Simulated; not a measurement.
A run. Input:

Input:
```yaml
crystal:
  lattice:
    - [4.278165621, 0.0, 0.0]
    - [-2.1390828105, 3.7050001094, 0.0]
    - [0.0, 0.0, 3.810914]
  atoms:
    - { symbol: C, position: [0.3333333, 0.3333333, 0.0] }
    - { symbol: C, position: [0.6666667, 0.0, 0.0] }
    - { symbol: C, position: [0.0, 0.6666667, 0.0] }
    - { symbol: C, position: [0.3333333, 0.0, 0.0] }
    - { symbol: C, position: [0.6666667, 0.6666667, 0.0] }
    - { symbol: C, position: [0.0, 0.3333333, 0.0] }
    - { symbol: Li, position: [0.0, 0.0, 0.5] }
kpoints:
  mp_grid: { grid: [9, 9, 9] }
hamiltonian:
  xc: r2scan
  dispersion: d4
  pseudopotentials: { kind: paw }
scf:
  occupations: { method: gaussian, width: 0.1 }
relax:
  f_tol: 0.02
  max_steps: 150
  cell: {}
output: { eigenvalues: true }
```

Output (shortened):

```
Pseudopotential: C, paw, valence charge 4
Pseudopotential: Li, paw, valence charge 3
Functional definition: r2SCAN
Crystal: 7 atoms, lattice volume = 60.405 Å³
Basis set: ecut = 500 eV, 1531 PW (Γ), exchange–correlation on 128×128×120 points (64 copies of the dense FFT grid, shifted against one another)
Bands: 21, of which v1, the nominal top of the filled ones, is band 14 counted from 1 (13 counted from 0)
Symmetry: 24 space group operations
Space group: P6/mmm (ITA 191), of the structure as read, at distance tolerance 3.9e-5 Å
k-points: 60 of 729
SCF iter   1: F=—  HF=-1715.550869 eV  |F-HF|=—  |Δ(HF+E_count)|=         —  Δρ=7.03e-3  dr2=1.50e-2  dr2_τ=1.31e0  ethr=1.77e-3  ⟨swp⟩=5.8  Hψ=6608  notcnv=0  defer=21
preconditioner: auto → LDOS
SCF iter   2: F=—  HF=-1715.676681 eV  |F-HF|=—  |Δ(HF+E_count)|=   1.26e-1  Δρ=1.75e-3  dr2=1.68e-3  dr2_τ=1.06e-4  ethr=5.54e-5  ⟨swp⟩=2.0  Hψ=2816  notcnv=0  defer=124
SCF iter   3: F=—  HF=-1715.676739 eV  |F-HF|=—  |Δ(HF+E_count)|=   5.77e-5  Δρ=6.72e-4  dr2=3.97e-4  dr2_τ=2.08e-5  ethr=6.22e-6  ⟨swp⟩=2.5  Hψ=2073  notcnv=0  defer=124
SCF iter   4: F=—  HF=-1715.676613 eV  |F-HF|=—  |Δ(HF+E_count)|=   1.26e-4  Δρ=1.26e-4  dr2=7.03e-6  dr2_τ=3.61e-7  ethr=1.47e-6  ⟨swp⟩=2.0  Hψ=1759  notcnv=0  defer=124
SCF iter   5: F=—  HF=-1715.676615 eV  |F-HF|=—  |Δ(HF+E_count)|=   2.24e-6  Δρ=2.91e-5  dr2=4.39e-7  dr2_τ=6.83e-8  ethr=2.60e-8  ⟨swp⟩=2.2  Hψ=1902  notcnv=0  defer=124
SCF iter   6: F=-1715.676615 eV  HF=-1715.676615 eV  |F-HF|=3.04e-9  |Δ(HF+E_count)|=   1.76e-7  Δρ=4.34e-6  dr2=9.25e-9  dr2_τ=4.50e-10  ethr=3.70e-10  ⟨swp⟩=10.4  Hψ=6578  notcnv=0
SCF 1 converged in 6 iterations: F = -1715.676615 eV  dr2 = 9.25e-9
relax step   1: F+E_penalty+E_count = -1715.67661550 eV  Δ(F+E_penalty+E_count) = +0.000e0 eV  max|allowed force component| = 8.549e-2 eV/Å  Δτ_max = 0.0000 Å  P = +3.091 GPa  Ω = 60.405 Å³  (6 SCF iters, dr2 threshold 1.00e-7 eV, accepted)
Crystal: 7 atoms, lattice volume = 59.504 Å³
iter 1 solved again at ethr=7.35e-6 eV; its pass at ethr=3.10e-3 eV (dr2=1.98e-3 eV) is discarded
SCF iter   1: F=—  HF=-1715.701830 eV  |F-HF|=—  |Δ(HF+E_count)|=         —  Δρ=2.31e-3  dr2=1.85e-3  dr2_τ=3.50e-3  ethr=7.35e-6  ⟨swp⟩=2.1  Hψ=8775  notcnv=0
preconditioner: auto → LDOS
SCF iter   2: F=—  HF=-1715.714537 eV  |F-HF|=—  |Δ(HF+E_count)|=   1.27e-2  Δρ=5.42e-4  dr2=1.83e-4  dr2_τ=1.34e-5  ethr=6.84e-6  ⟨swp⟩=2.0  Hψ=2509  notcnv=0  defer=1
SCF iter   3: F=—  HF=-1715.714566 eV  |F-HF|=—  |Δ(HF+E_count)|=   2.90e-5  Δρ=1.72e-4  dr2=3.08e-5  dr2_τ=1.29e-6  ethr=6.76e-7  ⟨swp⟩=2.0  Hψ=1877  notcnv=0  defer=1
SCF iter   4: F=—  HF=-1715.714561 eV  |F-HF|=—  |Δ(HF+E_count)|=   4.76e-6  Δρ=6.70e-5  dr2=1.98e-6  dr2_τ=1.71e-7  ethr=1.14e-7  ⟨swp⟩=2.0  Hψ=1825  notcnv=0  defer=1
SCF iter   5: F=-1715.714562 eV  HF=-1715.714562 eV  |F-HF|=4.70e-9  |Δ(HF+E_count)|=   5.51e-7  Δρ=1.41e-5  dr2=1.07e-7  dr2_τ=2.56e-9  ethr=2.59e-9  ⟨swp⟩=7.8  Hψ=6370  notcnv=0
the search or the solves at the SCF's close seem to have found levels that the self-consistency loop had missed (the run counts 3) …
SCF 2 converged in 5 iterations: F = -1715.714562 eV  dr2 = 1.07e-7
relax step   2: F+E_penalty+E_count = -1715.71456191 eV  Δ(F+E_penalty+E_count) = -3.795e-2 eV  max|allowed force component| = 2.422e-2 eV/Å  Δτ_max = 0.0007 Å  P = +0.365 GPa  Ω = 59.504 Å³  energy of the carried Pulay correction = +3.012e-4 eV  (5 SCF …
Crystal: 7 atoms, lattice volume = 57.885 Å³
Basis set: ecut = 500 eV, 1471 PW (Γ), exchange–correlation on 128×128×120 points (64 copies of the dense FFT grid, shifted against one another)
iter 1 solved again at ethr=1.81e-5 eV; its pass at ethr=3.10e-3 eV (dr2=4.89e-3 eV) is discarded
SCF iter   1: F=—  HF=-1715.703918 eV  |F-HF|=—  |Δ(HF+E_count)|=         —  Δρ=2.73e-3  dr2=5.05e-3  dr2_τ=7.23e-3  ethr=1.81e-5  ⟨swp⟩=2.0  Hψ=8818  notcnv=0
preconditioner: auto → LDOS
SCF iter   2: F=—  HF=-1715.725532 eV  |F-HF|=—  |Δ(HF+E_count)|=   2.16e-2  Δρ=1.10e-3  dr2=6.39e-4  dr2_τ=6.83e-5  ethr=1.81e-5  ⟨swp⟩=2.1  Hψ=2524  notcnv=0
SCF iter   3: F=—  HF=-1715.725705 eV  |F-HF|=—  |Δ(HF+E_count)|=   1.72e-4  Δρ=3.50e-4  dr2=1.16e-4  dr2_τ=5.00e-6  ethr=2.37e-6  ⟨swp⟩=2.0  Hψ=1864  notcnv=0
SCF iter   4: F=—  HF=-1715.725694 eV  |F-HF|=—  |Δ(HF+E_count)|=   1.05e-5  Δρ=1.44e-4  dr2=1.95e-5  dr2_τ=2.44e-7  ethr=4.30e-7  ⟨swp⟩=2.6  Hψ=1914  notcnv=0
SCF iter   5: F=—  HF=-1715.725689 eV  |F-HF|=—  |Δ(HF+E_count)|=   5.56e-6  Δρ=3.13e-5  dr2=9.08e-7  dr2_τ=1.13e-8  ethr=7.24e-8  ⟨swp⟩=2.2  Hψ=1807  notcnv=0
SCF iter   6: F=-1715.725688 eV  HF=-1715.725688 eV  |F-HF|=4.68e-9  |Δ(HF+E_count)|=   2.41e-7  Δρ=3.40e-6  dr2=9.51e-9  dr2_τ=1.41e-10  ethr=2.59e-9  ⟨swp⟩=7.5  Hψ=6071  notcnv=0
the search or the solves at the SCF's close seem to have found levels that the self-consistency loop had missed (the run counts 1) …
SCF 3 converged in 6 iterations: F = -1715.725688 eV  dr2 = 9.51e-9
relax step   3: F+E_penalty+E_count = -1715.72568846 eV  Δ(F+E_penalty+E_count) = -1.113e-2 eV  max|allowed force component| = 2.156e-4 eV/Å  Δτ_max = 0.0005 Å  P = +0.025 GPa  Ω = 57.885 Å³  energy of the carried Pulay correction = +8.532e-4 eV  (6 SCF …
Crystal: 7 atoms, lattice volume = 58.093 Å³
iter 1 solved again at ethr=4.86e-7 eV; its pass at ethr=3.10e-3 eV (dr2=1.31e-4 eV) is discarded
SCF iter   1: F=—  HF=-1715.725372 eV  |F-HF|=—  |Δ(HF+E_count)|=         —  Δρ=3.51e-4  dr2=9.17e-5  dr2_τ=1.23e-4  ethr=4.86e-7  ⟨swp⟩=3.0  Hψ=8008  notcnv=0
preconditioner: auto → LDOS
SCF iter   2: F=—  HF=-1715.725785 eV  |F-HF|=—  |Δ(HF+E_count)|=   4.13e-4  Δρ=1.46e-4  dr2=1.14e-5  dr2_τ=1.19e-6  ethr=3.39e-7  ⟨swp⟩=2.0  Hψ=2027  notcnv=0
SCF iter   3: F=—  HF=-1715.725788 eV  |F-HF|=—  |Δ(HF+E_count)|=   3.32e-6  Δρ=5.00e-5  dr2=2.34e-6  dr2_τ=1.02e-7  ethr=4.21e-8  ⟨swp⟩=2.0  Hψ=1868  notcnv=0
SCF iter   4: F=—  HF=-1715.725788 eV  |F-HF|=—  |Δ(HF+E_count)|=   2.99e-7  Δρ=1.50e-5  dr2=2.22e-7  dr2_τ=3.15e-9  ethr=8.65e-9  ⟨swp⟩=2.2  Hψ=1883  notcnv=0
SCF iter   5: F=-1715.725788 eV  HF=-1715.725788 eV  |F-HF|=1.84e-9  |Δ(HF+E_count)|=   6.66e-8  Δρ=2.18e-6  dr2=4.19e-9  dr2_τ=1.48e-10  ethr=6.86e-10  ⟨swp⟩=6.0  Hψ=4831  notcnv=0
SCF 4 converged in 5 iterations: F = -1715.725788 eV  dr2 = 4.19e-9
relax step   4: F+E_penalty+E_count = -1715.72578777 eV  Δ(F+E_penalty+E_count) = -9.932e-5 eV  max|allowed force component| = 2.766e-4 eV/Å  Δτ_max = 0.0000 Å  P = -0.005 GPa  Ω = 58.093 Å³  energy of the carried Pulay correction = +7.814e-4 eV  (5 SCF …
Crystal: 7 atoms, lattice volume = 58.093 Å³
Basis set: ecut = 500 eV, 1471 PW (Γ), exchange–correlation on 128×128×108 points (64 copies of the dense FFT grid, shifted against one another)
iter 1 solved again at ethr=1.08e-8 eV; its pass at ethr=3.10e-3 eV (dr2=2.91e-6 eV) is discarded
SCF iter   1: F=—  HF=-1715.725276 eV  |F-HF|=—  |Δ(HF+E_count)|=         —  Δρ=8.42e-5  dr2=3.14e-7  dr2_τ=1.38e-6  ethr=1.08e-8  ⟨swp⟩=4.1  Hψ=10403  notcnv=0
preconditioner: auto → LDOS
SCF iter   2: F=—  HF=-1715.725270 eV  |F-HF|=—  |Δ(HF+E_count)|=   6.29e-6  Δρ=4.53e-6  dr2=6.07e-9  dr2_τ=8.88e-10  ethr=1.16e-9  ⟨swp⟩=2.0  Hψ=2022  notcnv=0
SCF iter   3: F=—  HF=-1715.725270 eV  |F-HF|=—  |Δ(HF+E_count)|=   2.35e-9  Δρ=9.53e-7  dr2=4.87e-10  dr2_τ=8.65e-11  ethr=2.25e-11  ⟨swp⟩=2.2  Hψ=2070  notcnv=0
SCF iter   4: F=-1715.725270 eV  HF=-1715.725270 eV  |F-HF|=1.80e-11  |Δ(HF+E_count)|=  5.39e-11  Δρ=3.01e-7  dr2=5.79e-11  dr2_τ=4.07e-12  ethr=1.00e-12  ⟨swp⟩=7.5  Hψ=5557  notcnv=0
SCF 5 converged in 4 iterations: F = -1715.725270 eV  dr2 = 5.79e-11
relax step   5: F+E_penalty+E_count = -1715.72527007 eV  Δ(F+E_penalty+E_count) = +5.177e-4 eV  max|allowed force component| = 2.531e-4 eV/Å  Δτ_max = 0.0000 Å  P = +0.003 GPa  Ω = 58.093 Å³  stress off target by 2.46e-2 GPa  SCF on the basis re-selected at …
basis re-selected at this cell: Δ(F+E_penalty+E_count) = +5.177e-4 eV, ΔP = +0.008 GPa vs the last step
the relaxation is at rest under the 24 symmetry operations that the run kept from its start: a minimum is not shown …
SCF converged after 4 iterations
Stability not checked: this state was not tested for a lower state beside it, because too few of the mixer's solves of this state at the end of the SCF gave a …
Free energy (F): -1715.725270 eV
Harris-Foulkes:  -1715.725270 eV  (|F-HF|=1.80e-11)
Internal energy: -1715.717985 eV  (E = F + TS)
E sigma→0 (E₀):  -1715.721627 eV
Entropy (-TS):   -0.007285 eV (-1.041 meV/atom)
Fermi energy:    8.802432 eV
--- Per-component energies (eV) ---
  E_band       = -129.827479
  E_kinetic    = 572.702576
  E_local      = -1009.077508  (includes V_loc(G=0)·N_el)
  E_nonlocal   = 126.898789
  E_hartree    = 311.980377
  E_xc         = -296.071275
  E_vxc        = -410.660067  (∫ρ·V_xc dr)
  E_paw        = -627.090108  (= ΣΔE_a)
  E_vpaw       = -56.532278  (= ΣTr[D̂ρ^β])
  E_aug_tail   = -0.000079  (compensation charges beyond the density's cutoff)
  E_vtau       = 22.880237  (kinetic-family band-sum trace: ∫τ·v_τ [+ j·A + Jᵃ·Aᵃ] dr)
  E_ewald      = -794.510294
  E_disp       = -0.401821  (pairwise vdW)
  E_core_change = -0.148642  (= ΣΔE_core)
  E_smearing   = -0.007285  (= −TS)
  E_closure    = 0.000000  (closes the sum)
  Σ components = -1715.725270   (vs F -1715.725270, Δ=0.00e0)
  [band-id]    e_kinetic+e_local+e_nonlocal+2·e_hartree+e_vxc+e_vpaw+e_augmentation_tail+e_vtau = -129.827574   (vs E_band -129.827479, Δ=-9.45e-5)
--- Forces (eV/Å), atoms counted from 1 ---
  atom   1  C      0.00012654     0.00021917     0.00000000
  atom   2  C     -0.00025307     0.00000000     0.00000000
  atom   3  C      0.00012654    -0.00021917     0.00000000
  atom   4  C      0.00025307     0.00000000     0.00000000
  atom   5  C     -0.00012654    -0.00021917     0.00000000
  atom   6  C     -0.00012654     0.00021917     0.00000000
  atom   7  Li     0.00000000     0.00000000     0.00000000
  max |Σ_I F_I| component: 4.63e-18 eV/Å
--- Stress (GPa, compression-positive) ---
        0.017430       0.000000       0.000000
        0.000000       0.017430       0.000000
        0.000000       0.000000      -0.024647
  P = ⅓ Tr σ = 0.0034 GPa (0.034 kbar)
--- Band table (eV; the first three rows and the last of 60) ---
  k-point 0: bands = ["-40.3924", "-13.3328", "-6.2874", "-6.2874", "-5.9591", "-5.9591", "-3.7233", "-3.4250", "-0.3539", "4.2357", "4.2357", "7.3404", "7.3404", "7.7304", "7.7304", "10.6321", "15.6542", "15.6542", "16.7030", "16.7030", "17.6207"]
  k-point 1: bands = ["-40.3921", "-13.3194", "-6.2699", "-6.2699", "-5.9457", "-5.9457", "-3.7293", "-3.4156", "-0.5146", "4.2383", "4.2383", "7.1355", "7.1355", "7.5900", "7.5900", "11.0774", "15.7317", "15.7317", "17.0862", "17.0862", "17.6541"]
  k-point 2: bands = ["-40.3915", "-13.2851", "-6.2251", "-6.2251", "-5.9114", "-5.9114", "-3.7433", "-3.3917", "-0.8936", "4.2449", "4.2449", "6.6674", "6.6674", "7.2564", "7.2564", "12.2895", "15.8288", "15.8288", "17.7478", "17.7559", "18.1949"]
  k-point 59: bands = ["-40.3901", "-10.7568", "-10.3841", "-10.3841", "-2.7972", "-2.7972", "-2.7358", "1.3438", "1.3438", "1.4393", "1.4393", "1.4706", "1.5789", "11.5094", "11.5094", "11.9906", "14.8039", "15.1811", "15.1811", "17.6823", "17.6823"]
--- Relaxed structure (4 steps of the walk, 4 accepted, 1 SCFs on fresh bases) ---
  F+E_penalty+E_count = -1715.72527007 eV   max|allowed force component| = 2.531e-4 eV/Å   (the final SCF, on the basis selected at the relaxed cell)
  cell:  # Å, volume = 58.0932 Å³
    - [4.302594016490897, 0.0, 0.0]
    - [-2.1512970082454483, 3.726155720452038, 0.0]
    - [0.0, 0.0, 3.623546740904027]
  atoms:
    - { symbol: C, position: [0.33360542148606354, 0.33360542148606354, 0.0] }
    - { symbol: C, position: [0.6663945785139362, 0.0, 0.0] }
    - { symbol: C, position: [1.1102230246251565e-16, 0.6663945785139365, 0.0] }
    - { symbol: C, position: [0.3336054214860636, 0.0, 0.0] }
    - { symbol: C, position: [0.6663945785139364, 0.6663945785139365, 0.0] }
    - { symbol: C, position: [-2.7755575615628914e-17, 0.33360542148606354, 0.0] }
    - { symbol: Li, position: [0.0, 0.0, 0.5] }
```

Cost: very roughly 70 core-seconds on shared cores.

The cell is LiC₆, the known stage-1 compound of graphite intercalated with lithium: carbon layers stacked directly above one another, with Li between the centres of hexagons. The starting cell was constructed, not taken from a measured structure. The cell was relaxed with r²SCAN+D4 under the symmetry of its start; its stability against distortions is not shown here.

Potentials: the later of the program's two PAW sets.

The program is a plane-wave DFT code.
